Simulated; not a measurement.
Relaxed-ion elastic tensor of GaPd3N (anti-perovskite, Pm-3m) in GPa (Voigt order), PBEsol in a plane-wave PAW code; density 9.82 g/cm³, 13.63 Å³ per atom.

```json
[
 {"": "1", "1": "283", "2": "136", "3": "136", "4": "0.0", "5": "0.0", "6": "0.0"},
 {"": "2", "1": "136", "2": "283", "3": "136", "4": "0.0", "5": "0.0", "6": "0.0"},
 {"": "3", "1": "136", "2": "136", "3": "283", "4": "0.0", "5": "0.0", "6": "0.0"},
 {"": "4", "1": "0.0", "2": "0.0", "3": "0.0", "4": "18.1", "5": "0.0", "6": "0.0"},
 {"": "5", "1": "0.0", "2": "0.0", "3": "0.0", "4": "0.0", "5": "18.1", "6": "0.0"},
 {"": "6", "1": "0.0", "2": "0.0", "3": "0.0", "4": "0.0", "5": "0.0", "6": "18.1"}
]
```

### Question
Is the crystal mechanically stable?

### Answer
Yes: the smallest eigenvalue of C is 18.1 GPa.

### Question
Work out the Voigt, Reuss and Hill averages.

### Answer
K_V = 185, K_R = 185, K_H = 185; G_V = 40.3, G_R = 26.0, G_H = 33.1 GPa.

### Question
Give Young's modulus, Poisson's ratio, Pugh's ratio and the universal anisotropy index.

### Answer
E = 9KG/(3K + G) = 93.8 GPa; ν = 0.42; K/G = 5.58 (ductile by the Pugh limit of 1.75); A_U = 5G_V/G_R + K_V/K_R − 6 = 2.77.

### Question
Estimate the sound speeds and the Debye temperature.

### Answer
v_l = √((K + 4G/3)/ρ) = 4830 m/s, v_t = √(G/ρ) = 1840 m/s, mean 2080 m/s; Θ = (h/k)(3n/4πV)^(1/3) v_m = 260 K.

### Question
Give the Zener ratio and Young's modulus along [100], [110] and [111].

### Answer
A = 2C44/(C11 − C12) = 0.25; 1/E = S11 − 2(S11 − S12 − S44/2)Γ with Γ = 0, 1/4, 1/3 gives 195, 64.4, 52.7 GPa.

### Question
Solve the Christoffel equation for the three sound speeds along [100], [110], [111].

### Answer
Eigenvalues of C_ijkl n_j n_l equal ρv². In km/s, slowest first: [100] 1.36, 1.36, 5.37; [110] 1.36, 2.74, 4.81; [111] 2.37, 2.37, 4.61.

The start of the workflow was typed in or built on a structure type; neither database checked (COD, Materials Project) lists it. Whether it is the stable phase at ambient conditions was not checked. The PBEsol relaxation kept the symmetry of its start. At this level the phase is dynamically unstable (imaginary phonons). No spin polarisation was allowed. As this level gives no gap, shear constants depend on the k-mesh and smearing (Fermi–Dirac, 0.1 eV here). Spin–orbit coupling is left out wherever it is not named.

Potentials: the earlier of the program's two PAW sets. The files were generated under PBE; for other functionals the program regenerates the frozen cores, and for LDA and PBEsol the local potential too.
